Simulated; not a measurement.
Input file for the unnamed code:

Unnamed-code input:
```yaml
crystal:
  lattice:
    - [3.0369366168, 1.7533761732, 4.0505377902]
    - [-3.0369366168, 1.7533761732, 4.0505377902]
    - [0.0, -3.5067523464, 4.0505377902]
  atoms:
    - { symbol: B, position: [0.3278790823, 0.0135260793, 0.0135260793] }
    - { symbol: B, position: [0.0135260793, 0.3278790823, 0.0135260793] }
    - { symbol: B, position: [0.0135260793, 0.0135260793, 0.3278790823] }
    - { symbol: B, position: [0.8230496207, 0.2750938797, 0.8230496207] }
    - { symbol: B, position: [0.8230496207, 0.8230496207, 0.2750938797] }
    - { symbol: B, position: [0.2750938797, 0.8230496207, 0.8230496207] }
    - { symbol: B, position: [0.1769503793, 0.7249061203, 0.1769503793] }
    - { symbol: B, position: [0.1769503793, 0.1769503793, 0.7249061203] }
    - { symbol: B, position: [0.7249061203, 0.1769503793, 0.1769503793] }
    - { symbol: B, position: [0.6721209177, 0.9864739207, 0.9864739207] }
    - { symbol: B, position: [0.9864739207, 0.6721209177, 0.9864739207] }
    - { symbol: B, position: [0.9864739207, 0.9864739207, 0.6721209177] }
    - { symbol: Si, position: [0.5947302106, 0.5947302106, 0.5947302106] }
    - { symbol: Si, position: [0.4052697894, 0.4052697894, 0.4052697894] }
kpoints:
  mp_grid: { grid: [9, 9, 9] }
  band_path:
    path:
      - [[0.0, 0.0, 0.0], [0.5, 0.5, 0.5], [0.708412876, 0.291587124, 0.5]]  # Γ-T-H_2
      - [[0.5, -0.291587124, 0.291587124], [0.5, 0.0, 0.0], [0.0, 0.0, 0.0], [0.395793562, -0.395793562, 0.0]]  # H_0-L-Γ-S_0
      - [[0.604206438, 0.0, 0.395793562], [0.5, 0.0, 0.5], [0.0, 0.0, 0.0]]  # S_2-F-Γ
    npoints: 9
hamiltonian:
  xc: r2scan
  pseudopotentials: { paw: { folder: ./paw }, kind: paw }
scf:
  n_extra_bands: 28
  convergence: { dr2_threshold: 0.0000000001 }
  occupations: { method: gaussian, width: 0.05 }
checkpoint: { write: metal.run }
output:
  forces: true
  stress: true
  eigenvalues: true
  cutoff_correction: 700 eV
  dos:
    e_range: [-15.0, 12.0]
    de: 0.05
    nscf_kmesh: { grid: [13, 13, 13] }
    projected: { site_lists: { cell: [B, Si] } }
```

Output (shortened):

```
Pseudopotentials: kind: paw
Pseudopotential: B, paw, valence charge 3
Pseudopotential: Si, paw, valence charge 4
Functional definition: r2SCAN
Crystal: 14 atoms, lattice volume = 129.412 Å³
Basis set: ecut = 500 eV, 3321 PW (Γ), exchange–correlation on 160×160×160 points (64 copies of the dense FFT grid, shifted against one another)
Bands: 50, of which v1, the nominal top of the filled ones, is band 22 counted from 1 (21 counted from 0)
Symmetry: 12 space group operations
Space group: R-3m (ITA 166), of the structure as read, at distance tolerance 5.1e-5 Å
k-points: 85 of 729
PAW frozen core: B, regenerated for the run's functional
PAW frozen core: Si, regenerated for the run's functional
Initial density: superposition of atomic densities (chi_scale 0.1, normalization cell, long waves kept (reshape's long-wave potential 0.02 eV rms))
Initial wavefunctions: pseudopotential atomic-orbital guess
Eigensolver: davidson
Functional: x = r2scan, c = r2scan; τ floored in thin density (d = 2e-4 eV/Å³)
SCF iter   1: F=—  HF=-3159.454298 eV  |F-HF|=—  |Δ(HF+E_count)|=         —  Δρ=8.20e-2  dr2=1.75e1  dr2_τ=2.13e0  ethr=3.10e-3  ⟨swp⟩=6.0  Hψ=20722  notcnv=0  defer=492
all-band conjugate gradients solve this SCF's bands
preconditioner: auto → Kerker (q_TF=auto, 2.279 Å⁻¹)
SCF iter   2: F=—  HF=-3157.009737 eV  |F-HF|=—  |Δ(HF+E_count)|=    2.44e0  Δρ=4.76e-2  dr2=5.70e0  dr2_τ=2.75e-2  ethr=3.10e-3  ⟨swp⟩=3.4  Hψ=7387  notcnv=0  defer=1840
SCF iter   3: F=—  HF=-3156.046318 eV  |F-HF|=—  |Δ(HF+E_count)|=   9.63e-1  Δρ=1.04e-2  dr2=2.84e-1  dr2_τ=5.96e-3  ethr=3.10e-3  ⟨swp⟩=3.0  Hψ=5140  notcnv=0  defer=1833
SCF iter   4: F=—  HF=-3156.056482 eV  |F-HF|=—  |Δ(HF+E_count)|=   1.02e-2  Δρ=3.80e-3  dr2=2.07e-2  dr2_τ=3.48e-4  ethr=6.45e-4  ⟨swp⟩=3.4  Hψ=6598  notcnv=0  defer=1826
SCF iter   5: F=—  HF=-3156.063598 eV  |F-HF|=—  |Δ(HF+E_count)|=   7.12e-3  Δρ=5.20e-4  dr2=6.06e-4  dr2_τ=3.05e-5  ethr=4.70e-5  ⟨swp⟩=2.0  Hψ=4508  notcnv=0  defer=1826
SCF iter   6: F=—  HF=-3156.063590 eV  |F-HF|=—  |Δ(HF+E_count)|=   7.52e-6  Δρ=1.58e-4  dr2=4.58e-5  dr2_τ=6.01e-7  ethr=1.38e-6  ⟨swp⟩=2.0  Hψ=3919  notcnv=0  defer=1826
SCF iter   7: F=—  HF=-3156.063593 eV  |F-HF|=—  |Δ(HF+E_count)|=   2.52e-6  Δρ=3.01e-5  dr2=2.06e-6  dr2_τ=3.50e-8  ethr=1.04e-7  ⟨swp⟩=2.7  Hψ=4060  notcnv=0  defer=1826
SCF iter   8: F=—  HF=-3156.063594 eV  |F-HF|=—  |Δ(HF+E_count)|=   1.40e-6  Δρ=7.75e-6  dr2=1.16e-7  dr2_τ=2.31e-9  ethr=4.69e-9  ⟨swp⟩=2.7  Hψ=4608  notcnv=0  defer=1826
SCF iter  10: F=-3156.063594 eV  HF=-3156.063594 eV  |F-HF|=2.00e-11  |Δ(HF+E_count)|=  5.60e-10  Δρ=2.22e-7  dr2=6.30e-11  dr2_τ=1.17e-12  ethr=1.00e-12  ⟨swp⟩=12.9  Hψ=32245  notcnv=0
SCF 1 converged in 10 iterations: F = -3156.063594 eV  dr2 = 6.30e-11
NSCF: frozen V_eff on 66 k-points
NSCF: frozen V_eff on 231 k-points
SCF converged after 10 iterations
Free energy (F): -3156.063594 eV
Harris-Foulkes:  -3156.063594 eV  (|F-HF|=2.00e-11)
Internal energy: -3156.057153 eV  (E = F + TS)
E sigma→0 (E₀):  -3156.060374 eV
Entropy (-TS):   -0.006441 eV (-0.460 meV/atom)
Estimated correction to a cutoff of 700 eV: -0.005782 eV
Fermi energy:    6.691781 eV
--- Per-component energies (eV) ---
  E_band       = 58.772709
  E_kinetic    = 671.944629
  E_local      = -522.191478  (includes V_loc(G=0)·N_el)
  E_nonlocal   = 140.456720
  E_hartree    = 188.445470
  E_xc         = -488.488265
  E_vxc        = -600.668626  (∫ρ·V_xc dr)
  E_paw        = -1992.416216  (= ΣΔE_a)
  E_vpaw       = -35.314774  (= ΣTr[D̂ρ^β])
  E_aug_tail   = 0.000035  (compensation charges beyond the density's cutoff)
  E_vtau       = 27.655257  (kinetic-family band-sum trace: ∫τ·v_τ [+ j·A + Jᵃ·Aᵃ] dr)
  E_ewald      = -1153.433875
  E_core_change = -0.374173  (= ΣΔE_core)
  E_smearing   = -0.006441  (= −TS)
  E_closure    = 0.000000  (closes the sum)
  Σ components = -3156.063594   (vs F -3156.063594, Δ=0.00e0)
  [band-id]    e_kinetic+e_local+e_nonlocal+2·e_hartree+e_vxc+e_vpaw+e_augmentation_tail+e_vtau = 58.772702   (vs E_band 58.772709, Δ=-6.71e-6)
--- Forces (eV/Å), atoms counted from 1 ---
  atom   1  B     -0.00052989    -0.00030593     0.00034109
  atom   2  B      0.00052989    -0.00030593     0.00034109
  atom   3  B      0.00000000     0.00061187     0.00034109
  atom   4  B     -0.00029730     0.00017165     0.00056762
  atom   5  B      0.00000000    -0.00034329     0.00056762
  atom   6  B      0.00029730     0.00017165     0.00056762
  atom   7  B      0.00029730    -0.00017165    -0.00056762
  atom   8  B      0.00000000     0.00034329    -0.00056762
  atom   9  B     -0.00029730    -0.00017165    -0.00056762
  atom  10  B      0.00052989     0.00030593    -0.00034109
  atom  11  B     -0.00052989     0.00030593    -0.00034109
  atom  12  B      0.00000000    -0.00061187    -0.00034109
  atom  13  Si     0.00000000     0.00000000    -0.00094712
  atom  14  Si     0.00000000     0.00000000     0.00094712
  max |Σ_I F_I| component: 2.73e-17 eV/Å
--- Stress (GPa, compression-positive) ---
       -0.000703       0.000000       0.000000
        0.000000      -0.000703       0.000000
        0.000000       0.000000       0.003410
  P = ⅓ Tr σ = 0.0007 GPa (0.007 kbar)
  The stress holds the Pulay correction. Without it, at fixed plane waves, as pw.x and ABINIT print it: P = -0.0144 GPa
  The stress includes an estimate of the error left by incomplete SCF convergence (largest component 0.0000 GPa).
--- Band table (eV; the first three rows and the last of 85) ---
  k-point 0: bands = ["-8.6228", "-3.9948", "-3.9948", "-3.4419", "-2.7537", "-1.0952", "-1.0952", "0.3939", "0.3939", "0.5032", "0.5402", "2.4897", "2.4897", "3.0749", "3.1050", "4.4217", "5.2962", "5.2962", "6.1799", "6.1799", "6.2012", "7.5736", "7.5736", "11.7922", "11.7922", "11.8936", "13.2531", "13.2548", "13.2548", "14.5903", "15.2590", "15.2590", "15.4410", "15.5526", "15.6586", "15.6586", "15.8353", "16.8221", "16.8221", "17.0095", "17.1256", "17.1256", "17.4164", "17.4164", "18.8181", "18.8181", "19.9194", "20.9271", "21.5687", "22.8118"]
  k-point 1: bands = ["-8.5906", "-4.2593", "-3.9962", "-3.5039", "-2.4872", "-1.0691", "-1.0004", "-0.0813", "0.2943", "0.5419", "1.1153", "2.2254", "2.7243", "3.1681", "3.5149", "4.2844", "4.9368", "5.2560", "5.9718", "6.1799", "6.4094", "7.3908", "7.5075", "11.7457", "11.8470", "11.9543", "13.1710", "13.2348", "13.5068", "14.2862", "14.6320", "15.2789", "15.4305", "15.6103", "15.6200", "15.6265", "15.8301", "16.7930", "16.9677", "16.9701", "17.1001", "17.6251", "17.6659", "17.7802", "18.9139", "19.4055", "19.8418", "20.8712", "21.8961", "22.6508"]
  k-point 2: bands = ["-8.5030", "-4.7545", "-3.9989", "-3.5789", "-2.0475", "-1.0305", "-0.9608", "-0.3338", "0.1565", "0.7247", "1.5924", "2.1365", "3.2711", "3.5488", "3.7487", "3.8727", "4.7184", "5.2840", "5.4107", "6.1681", "6.5848", "6.8568", "7.2692", "11.4728", "11.8170", "12.1218", "12.8937", "12.9980", "13.8410", "14.2924", "14.4547", "14.9270", "15.2494", "15.4463", "15.5110", "15.8029", "16.3820", "16.6715", "16.7721", "16.9251", "17.6022", "18.0966", "18.2927", "18.4622", "19.1716", "20.0896", "20.5567", "20.8519", "21.9660", "22.2890"]
  k-point 84: bands = ["-8.1152", "-5.0281", "-4.4232", "-4.3257", "-1.9585", "-1.6755", "-0.8526", "-0.4330", "0.7888", "0.7956", "1.9431", "3.3626", "3.4296", "3.4551", "4.6695", "4.7058", "4.8591", "5.6343", "5.9429", "6.0256", "6.5690", "7.0380", "7.0410", "10.7462", "11.3403", "11.3643", "11.7241", "11.7811", "12.7230", "12.7678", "13.5454", "14.1824", "14.1828", "14.5029", "14.8360", "14.8547", "16.8517", "17.3639", "17.3832", "17.6021", "17.8308", "18.5446", "18.7993", "19.9723", "20.6496", "21.2288", "21.3497", "21.3769", "21.6091", "21.7731"]
  band table: 50 of 50 bands, residual norms ≤ 1.0e-3 eV
```

Cost: very roughly 4 core-minutes on shared cores.

The start of the workflow was typed in or built on a structure type; neither database checked (COD, Materials Project) lists it. COD files the formula under space group No. 221, so this cell is another polymorph or a model. Whether it is the stable phase at ambient conditions was not checked. The cell was relaxed with r²SCAN under the symmetry of its start; whether a distortion lowers the energy is not shown. The volume moved by 18 % from the start of the relaxation.

Potentials: the earlier of the program's two PAW sets. The files were generated under PBE; for other functionals the program regenerates the frozen cores, and for LDA and PBEsol the local potential too.

The unnamed code is a plane-wave DFT program.
